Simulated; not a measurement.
LaC:
```
CELL_PARAMETERS angstrom
      0.00000     2.71972     2.71972
      2.71972     0.00000     2.71972
      2.71972     2.71972     0.00000
ATOMIC_POSITIONS crystal
  La 0.00000 0.00000 0.00000
  C  0.50000 0.50000 0.50000
```

Relaxed with r²SCAN. Special points in fractions of this cell's reciprocal vectors: Γ (0.000, 0.000, 0.000); X (0.500, 0.000, 0.500); U (0.625, 0.250, 0.625); K (0.375, 0.375, 0.750); L (0.500, 0.500, 0.500); W (0.500, 0.250, 0.750).

Task: List the band energies nearest the Fermi level at these points for DFT-r²SCAN with PAW potentials.

Result: In eV from the Fermi level; about four levels below and three above (degenerate sets whole), none deeper than 8.9 eV; points with the same levels are listed once.

| k | below | above |
|---|---|---|
| Γ | – | 0.48 0.48 0.48 |
| X | – | 0.26 0.63 0.69 0.69 |
| U | -8.65 -0.89 -0.33 | 0.28 2.09 3.88 |
| L | -7.27 -2.66 -1.46 -1.46 | 3.61 3.88 3.88 |
| W | -8.57 -1.23 | 0.09 0.09 3.05 3.05 |

Space group Fm-3m (rock salt). The start of the workflow was typed in or built on a structure type; neither database checked (COD, Materials Project) lists it. Whether it is the stable phase at ambient conditions was not checked. Symmetry was held in the r²SCAN relaxation. At this level the phase is mechanically unstable. Its formation energy is also positive at this level, so the cell is hypothetical. The bands are from a run without spin polarisation; magnetic order was not tried. Spin–orbit coupling is left out wherever it is not named.

Potentials: the earlier of the program's two PAW sets.
